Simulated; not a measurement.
TaC (rock salt, Fm-3m) is relaxed with DFT-PBEsol with PAW potentials. What lattice parameters of the conventional cell result?

a = 4.440 Å.

Is it a metal or does it have a gap at this level?

No gap at this level.

Symmetry was held in the PBEsol relaxation. The run is not spin-polarised. Scalar-relativistic: spin–orbit coupling is off unless named, which matters more the heavier the elements.

Potentials: the earlier of the program's two PAW sets. The files were generated under PBE; for other functionals the program regenerates the frozen cores, and for LDA and PBEsol the local potential too.
